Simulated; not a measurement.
An input for a plane-wave PAW code:

```yaml
crystal:
  lattice:
    - [4.2539370326, -1.0e-10, 0.0]
    - [-2.1269685162, 3.6840175364, 0.0]
    - [0.0, 0.0, 5.92103095]
  atoms:
    - { symbol: Ra, position: [0.0, 0.0, 0.0] }
    - { symbol: Si, position: [0.3333333333, 0.6666666667, 0.4335843431] }
    - { symbol: Si, position: [0.6666666667, 0.3333333333, 0.5664156569] }
basis:
  ecutwfc: 600
  ecutrho_ratio: 5
kpoints:
  mp_grid: { grid: [6, 6, 4] }
hamiltonian:
  xc: pbesol
scf:
  occupations: { method: gaussian, width: 0.05 }
output:
  forces: true
  stress: true
  eigenvalues: true
relax:
  f_tol: 0.04
  max_steps: 40
  cell: { stress_tol: 0.4, fix: [volume] }
```

Launched as:
```sh
dft run input.yaml --threads 4 --pin off --max-ram 4096MiB --backend cpu --events-out ev --progress --plain --runs-dir out
```

The start was a prototype's sites filled with these elements, not a measured cell.

Q: About how long does the run take on 4 threads of Arm Neoverse V1, on a shared host, and how much memory does it need?

A: About 11 s, with a peak of 0.68 GiB.

The output:

```
Pseudopotentials: kind: paw
Pseudopotential: Ra, paw, valence charge 20, recommended cutoff 540 eV (normal), Ra.paw
Pseudopotential: Si, paw, valence charge 4, recommended cutoff 420 eV (normal), Si.paw
Crystal: 3 atoms, lattice volume = 92.792 Å³
Basis set: ecut = 600 eV, 3125 PW (Γ), exchange–correlation on 80×80×108 points (8 copies of the dense FFT grid, shifted against one another)
Bands: 18, of which v1, the nominal top of the filled ones, is band 14 counted from 1 (13 counted from 0)
Symmetry: 12 space group operations
Space group: P-3m1 (ITA 164), of the structure as read, at distance tolerance 4.5e-5 Å
k-points: 24 of 144
Initial density: superposition of atomic densities (chi_scale 0.1, normalization cell, long waves kept (reshape's long-wave potential 0.01 eV rms))
Initial wavefunctions: pseudopotential atomic-orbital guess
Functional: x = pbesol(κ = 0.804, μ = 0.12346), c = pbesol(β = 0.046)
```

```
SCF iter   1: F=—  HF=-16429.324798 eV  |F-HF|=—  |Δ(HF+E_count)|=         —  Δρ=2.43e-2  dr2=1.43e0
SCF iter   2: F=—  HF=-16428.998298 eV  |F-HF|=—  |Δ(HF+E_count)|=   3.27e-1  Δρ=1.36e-2  dr2=3.04e-1
SCF iter   3: F=—  HF=-16428.922399 eV  |F-HF|=—  |Δ(HF+E_count)|=   7.59e-2  Δρ=2.57e-3  dr2=9.91e-3
SCF iter   4: F=—  HF=-16428.922501 eV  |F-HF|=—  |Δ(HF+E_count)|=   1.02e-4  Δρ=6.70e-4  dr2=6.71e-4
SCF iter   5: F=—  HF=-16428.922606 eV  |F-HF|=—  |Δ(HF+E_count)|=   1.05e-4  Δρ=1.41e-4  dr2=1.88e-5
SCF iter   6: F=—  HF=-16428.922610 eV  |F-HF|=—  |Δ(HF+E_count)|=   3.30e-6  Δρ=3.39e-5  dr2=5.98e-7
SCF iter   7: F=-16428.922610 eV  HF=-16428.922610 eV  |F-HF|=1.21e-8  |Δ(HF+E_count)|=   7.37e-8  Δρ=4.62e-6  dr2=3.42e-8
SCF 1 converged in 7 iterations: F = -16428.922610 eV  dr2 = 3.42e-8
relax step   1: F+E_penalty+E_count = -16428.92260974 eV  Δ(F+E_penalty+E_count) = +0.000e0 eV  max|allowed force component| = 1.562e-2 eV/Å  Δτ_max = 0.0000 Å  P = -5.975 GPa  Ω = 92.792 Å³  fix = [volume]  reactions: volume -5.975 GPa  (7 SCF iters, dr2 threshold 1.00e-7 eV, accepted)
SCF iter   1: F=—  HF=-16428.925531 eV  |F-HF|=—  |Δ(HF+E_count)|=         —  Δρ=5.69e-4  dr2=8.34e-4
...
SCF 2 converged in 5 iterations: F = -16428.925344 eV  dr2 = 2.02e-8
SCF 3 converged in 5 iterations: F = -16428.910532 eV  dr2 = 1.89e-7
SCF 4 converged in 6 iterations: F = -16428.930216 eV  dr2 = 8.94e-10
SCF 5 converged in 8 iterations: F = -16428.912507 eV  dr2 = 1.12e-10
SCF 6 converged in 6 iterations: F = -16428.931109 eV  dr2 = 1.08e-9
...
SCF iter   1: F=—  HF=-16428.931111 eV  |F-HF|=—  |Δ(HF+E_count)|=         —  Δρ=1.55e-5  dr2=6.02e-9
SCF iter   2: F=—  HF=-16428.931108 eV  |F-HF|=—  |Δ(HF+E_count)|=   3.64e-6  Δρ=7.83e-6  dr2=1.65e-9
SCF iter   3: F=-16428.931108 eV  HF=-16428.931108 eV  |F-HF|=7.28e-10  |Δ(HF+E_count)|=   2.62e-7  Δρ=6.40e-7  dr2=9.64e-11
SCF 7 converged in 3 iterations: F = -16428.931108 eV  dr2 = 9.64e-11
```

```
SCF converged after 3 iterations
Free energy (F): -16428.931108 eV
E sigma→0 (E₀):  -16428.930319 eV
Entropy (-TS):   -0.001578 eV (-0.526 meV/atom)
Fermi energy:    8.317117 eV
--- Per-component energies (eV) ---
  E_band       = -578.877401
  E_kinetic    = 399.374963
  E_local      = -3378.105428  (includes V_loc(G=0)·N_el)
  E_nonlocal   = 538.702199
  E_hartree    = 1286.861594
  E_xc         = -700.894053
  E_vxc        = -286.214043  (∫ρ·V_xc dr)
  E_paw        = -12256.873297  (= ΣΔE_a)
  E_vpaw       = -426.358949  (= ΣTr[D̂ρ^β])
  E_aug_tail   = 0.000233  (compensation charges beyond the density's cutoff)
  E_ewald      = -2318.277077
  E_core_change = 0.281336  (= ΣΔE_core)
  E_smearing   = -0.001578  (= −TS)
--- Forces (eV/Å), atoms counted from 1 ---
  atom   1  Ra     0.00000000     0.00000000     0.00000000
  atom   2  Si     0.00000000     0.00000000    -0.00715418
  atom   3  Si     0.00000000     0.00000000     0.00715418
--- Stress (GPa, compression-positive) ---
       -6.333564       0.000000       0.000000
        0.000000      -6.333564       0.000000
        0.000000       0.000000      -6.207135
  P = ⅓ Tr σ = -6.2914 GPa (-62.914 kbar)
--- Relaxed structure (6 steps of the walk, 4 accepted, 1 SCFs on fresh bases) ---
  F+E_penalty+E_count = -16428.93110808 eV   max|allowed force component| = 7.154e-3 eV/Å   (the final SCF, on the basis selected at the relaxed cell)
  cell:  # Å, volume = 92.7919 Å³
    - [4.31161, 0.00000, 0.00000]
    - [-2.15581, 3.73397, 0.00000]
    - [0.00000, 0.00000, 5.76368]
  atoms:
    - { symbol: Ra, position: [0.00000, 0.00000, 0.0] }
    - { symbol: Si, position: [0.33333, 0.66667, 0.43949] }
    - { symbol: Si, position: [0.66667, 0.33333, 0.56051] }
```

In short (PBEsol): energy lowered by 2.8 meV/atom, pressure -6.3 GPa, gap on the mesh zero (metallic).

Total energies depend on the potentials used, so only differences within one code and one set of settings carry meaning.

Spin–orbit coupling, which matters for such heavy elements, is left out. The k-mesh is coarse, so small energy differences aren't converged.
